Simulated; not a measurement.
A run. Input:

Input:
```yaml
crystal:
  lattice:
    - [5.3249072629, 0.0, 0.0]
    - [-2.6624536314, 4.6115049624, 0.0]
    - [0.0, 0.0, 4.2932148128]
  atoms:
    - { symbol: Ni, position: [0.6666666667, 0.3333333333, 0.25] }
    - { symbol: Ni, position: [0.3333333333, 0.6666666667, 0.75] }
    - { symbol: Tc, position: [0.8338799858, 0.6677599716, 0.75] }
    - { symbol: Tc, position: [0.1661200142, 0.3322400284, 0.25] }
    - { symbol: Tc, position: [0.1661200142, 0.8338799858, 0.25] }
    - { symbol: Tc, position: [0.8338799858, 0.1661200142, 0.75] }
    - { symbol: Tc, position: [0.3322400284, 0.1661200142, 0.75] }
    - { symbol: Tc, position: [0.6677599716, 0.8338799858, 0.25] }
kpoints:
  mp_grid: { grid: [9, 9, 10] }
  band_path:
    path:
      - [[0.0, 0.0, 0.0], [0.5, 0.0, 0.0], [0.3333333333, 0.3333333333, 0.0], [0.0, 0.0, 0.0], [0.0, 0.0, 0.5], [0.5, 0.0, 0.5], [0.3333333333, 0.3333333333, 0.5], [0.0, 0.0, 0.5]]  # Γ-M-K-Γ-A-L-H-A
      - [[0.5, 0.0, 0.5], [0.5, 0.0, 0.0]]  # L-M
      - [[0.3333333333, 0.3333333333, 0.5], [0.3333333333, 0.3333333333, 0.0]]  # H-K
    npoints: 12
hamiltonian:
  xc: r2scan
  pseudopotentials: { kind: paw }
scf:
  n_extra_bands: 16
  convergence: { dr2_threshold: 0.0000000001 }
  occupations: { method: gaussian, width: 0.1 }
checkpoint: { write: metal.run }
output:
  forces: true
  stress: true
  eigenvalues: true
  cutoff_correction: 700 eV
  dos:
    e_range: [-15.0, 12.0]
    de: 0.05
    nscf_kmesh: { grid: [14, 14, 15] }
    projected: { site_lists: { cell: [Ni, Tc] } }
```

Output (shortened):

```
Pseudopotential: Ni, paw, valence charge 18
Pseudopotential: Tc, paw, valence charge 15
Functional definition: r2SCAN
Crystal: 8 atoms, lattice volume = 105.423 Å³
Basis set: ecut = 500 eV, 2691 PW (Γ), exchange–correlation on 160×160×128 points (64 copies of the dense FFT grid, shifted against one another)
Bands: 79, of which v1, the nominal top of the filled ones, is band 63 counted from 1 (62 counted from 0)
Symmetry: 24 space group operations
Space group: P63/mmc (ITA 194), of the structure as read, at distance tolerance 4.7e-5 Å
k-points: 72 of 810
SCF iter   1: F=—  HF=-44150.165553 eV  |F-HF|=—  |Δ(HF+E_count)|=         —  Δρ=8.78e-2  dr2=8.13e0  dr2_τ=7.77e-1  ethr=3.10e-3  ⟨swp⟩=5.2  Hψ=17954  notcnv=0  defer=18
preconditioner: auto → Kerker (q_TF=auto, 2.811 Å⁻¹)
SCF iter   2: F=—  HF=-44150.209947 eV  |F-HF|=—  |Δ(HF+E_count)|=   4.44e-2  Δρ=1.46e-1  dr2=1.80e1  dr2_τ=8.49e-1  ethr=3.10e-3  ⟨swp⟩=3.0  Hψ=9740  notcnv=0  defer=514  recentre
SCF iter   3: F=—  HF=-44149.603109 eV  |F-HF|=—  |Δ(HF+E_count)|=   6.07e-1  Δρ=7.22e-2  dr2=4.95e0  dr2_τ=5.77e-2  ethr=3.10e-3  ⟨swp⟩=3.0  Hψ=9763  notcnv=0  defer=513
SCF iter   4: F=—  HF=-44149.195928 eV  |F-HF|=—  |Δ(HF+E_count)|=   4.07e-1  Δρ=2.27e-2  dr2=4.90e-1  dr2_τ=1.13e-2  ethr=3.10e-3  ⟨swp⟩=2.0  Hψ=7086  notcnv=0  defer=523
SCF iter   5: F=—  HF=-44149.180408 eV  |F-HF|=—  |Δ(HF+E_count)|=   1.55e-2  Δρ=2.18e-2  dr2=5.28e-1  dr2_τ=2.49e-2  ethr=3.89e-4  ⟨swp⟩=2.0  Hψ=9951  notcnv=0  defer=523
SCF iter   6: F=—  HF=-44149.163639 eV  |F-HF|=—  |Δ(HF+E_count)|=   1.68e-2  Δρ=1.63e-2  dr2=2.74e-1  dr2_τ=2.81e-3  ethr=3.89e-4  ⟨swp⟩=1.1  Hψ=5740  notcnv=0  defer=511
SCF iter   7: F=—  HF=-44149.147445 eV  |F-HF|=—  |Δ(HF+E_count)|=   1.62e-2  Δρ=2.47e-3  dr2=8.92e-3  dr2_τ=5.50e-5  ethr=2.17e-4  ⟨swp⟩=2.0  Hψ=5741  notcnv=0  defer=511
SCF iter   8: F=—  HF=-44149.146947 eV  |F-HF|=—  |Δ(HF+E_count)|=   4.99e-4  Δρ=3.89e-4  dr2=3.44e-4  dr2_τ=3.85e-6  ethr=7.08e-6  ⟨swp⟩=1.3  Hψ=5736  notcnv=0  defer=503
SCF iter  13: F=-44149.146926 eV  HF=-44149.146926 eV  |F-HF|=5.09e-11  |Δ(HF+E_count)|=  4.80e-10  Δρ=3.17e-7  dr2=9.56e-11  dr2_τ=1.33e-11  ethr=1.00e-12  ⟨swp⟩=9.4  Hψ=29308  notcnv=0
SCF 1 converged in 13 iterations: F = -44149.146926 eV  dr2 = 9.56e-11
NSCF: frozen V_eff on 111 k-points
NSCF: frozen V_eff on 192 k-points
SCF converged after 13 iterations
Free energy (F): -44149.146926 eV
Harris-Foulkes:  -44149.146926 eV  (|F-HF|=5.09e-11)
Internal energy: -44149.129096 eV  (E = F + TS)
E sigma→0 (E₀):  -44149.138011 eV
Entropy (-TS):   -0.017830 eV (-2.229 meV/atom)
Estimated correction to a cutoff of 700 eV: -0.022560 eV
Fermi energy:    22.149531 eV
--- Per-component energies (eV) ---
  E_band       = -897.676311
  E_kinetic    = 4307.395866
  E_local      = -14296.005135  (includes V_loc(G=0)·N_el)
  E_nonlocal   = 2981.958724
  E_hartree    = 5005.927572
  E_xc         = -1567.072816
  E_vxc        = -2230.689754  (∫ρ·V_xc dr)
  E_paw        = -23050.048856  (= ΣΔE_a)
  E_vpaw       = -1824.555562  (= ΣTr[D̂ρ^β])
  E_aug_tail   = 0.000327  (compensation charges beyond the density's cutoff)
  E_vtau       = 152.363492  (kinetic-family band-sum trace: ∫τ·v_τ [+ j·A + Jᵃ·Aᵃ] dr)
  E_ewald      = -17529.223390
  E_core_change = -2.061387  (= ΣΔE_core)
  E_smearing   = -0.017830  (= −TS)
  E_closure    =  0.000000  (closes the sum)
  Σ components = -44149.146926   (vs F -44149.146926, Δ=0.00e0)
  [band-id]    e_kinetic+e_local+e_nonlocal+2·e_hartree+e_vxc+e_vpaw+e_augmentation_tail+e_vtau = -897.676899   (vs E_band -897.676311, Δ=-5.88e-4)
--- Forces (eV/Å), atoms counted from 1 ---
  atom   1  Ni     0.00000000     0.00000000     0.00000000
  atom   2  Ni     0.00000000     0.00000000     0.00000000
  atom   3  Tc     0.00000000    -0.00011198     0.00000000
  atom   4  Tc     0.00000000     0.00011198     0.00000000
  atom   5  Tc     0.00009698    -0.00005599     0.00000000
  atom   6  Tc    -0.00009698     0.00005599     0.00000000
  atom   7  Tc     0.00009698     0.00005599     0.00000000
  atom   8  Tc    -0.00009698    -0.00005599     0.00000000
  max |Σ_I F_I| component: 2.54e-17 eV/Å
--- Stress (GPa, compression-positive) ---
        0.004436       0.000000       0.000000
        0.000000       0.004436       0.000000
        0.000000       0.000000       0.000302
  P = ⅓ Tr σ = 0.0031 GPa (0.031 kbar)
--- Band table (eV; the first three rows and the last of 72) ---
  k-point 0: bands = ["-84.9837", "-84.9836", "-47.0600", "-46.8381", "-46.8381", "-46.8194", "-46.7212", "-46.7212", "-43.8963", "-43.8955", "-43.8867", "-43.8867", "-43.8859", "-43.8859", "-19.0174", "-18.8513", "-18.7116", "-18.4949", "-18.4949", …
  k-point 1: bands = ["-84.9837", "-84.9836", "-47.0543", "-46.8352", "-46.8352", "-46.8254", "-46.7240", "-46.7240", "-43.8961", "-43.8954", "-43.8867", "-43.8867", "-43.8860", "-43.8860", "-19.0141", "-18.8647", "-18.6768", "-18.5688", "-18.5688", …
  k-point 2: bands = ["-84.9837", "-84.9836", "-47.0377", "-46.8430", "-46.8269", "-46.8269", "-46.7323", "-46.7323", "-43.8957", "-43.8952", "-43.8867", "-43.8867", "-43.8862", "-43.8862", "-19.0048", "-18.8883", "-18.6512", "-18.6512", "-18.5906", …
  k-point 71: bands = ["-84.9837", "-84.9837", "-46.8649", "-46.8649", "-46.8584", "-46.8584", "-46.7795", "-46.7795", "-43.8946", "-43.8946", "-43.8859", "-43.8859", "-43.8859", "-43.8859", "-18.6404", "-18.6404", "-18.6059", "-18.6059", "-18.5819", …
```

Cost: around 4 core-minutes (rough) on shared cores.

Space group P6_3/mmc. The workflow started from a Materials Project entry (that database holds measured and hypothetical structures alike); the Crystallography Open Database copy checked does not list it. With Ni and Tc taken as one species the structure is very nearly hcp (also P6_3/mmc, with a smaller cell), so it may be an ordered model of a mixed-site phase. Whether it is the stable phase at ambient conditions was not checked. Symmetry was held in the r²SCAN relaxation; its stability against distortions is not shown here. The run is not spin-polarised. Spin–orbit coupling is left out wherever it is not named.

Potentials: the later of the program's two PAW sets.

The program is a plane-wave DFT code.
